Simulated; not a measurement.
The relaxed structure here is a generated cell of Sn: the first start was made by a random draw of sites in a space group, and the end was not matched to a known phase here, so it may be hypothetical. Known forms of Sn include space group No. 141, 227.

One stationary structure of Sn. Space group Pm-3m (No. 221), AFLOW prototype A_cP1_221_a (A_h). Calculation: PBE (plane waves to 420 eV, PAW, scalar-relativistic).

```xyz
1
Lattice="3.0883 0.0000 0.0000 0.0000 3.0883 0.0000 0.0000 0.0000 3.0871" Properties=species:S:1:pos:R:3 pbc="T T T"
Sn     1.5441     1.5441     1.5435
```

For Sn, the volume per atom is 29.44 Å³ and the band gap is no gap (metallic). The density of states at the Fermi level is about 0.82 states/eV/atom (0.05 eV Fermi–Dirac broadening, 15×15×15 k-mesh), the shortest distances comes out as Sn–Sn 3.09 Å and the k-mesh is 15×15×15.

No spin polarisation in the result.

The run could not lose the symmetry of its start, so the end can be a saddle point.
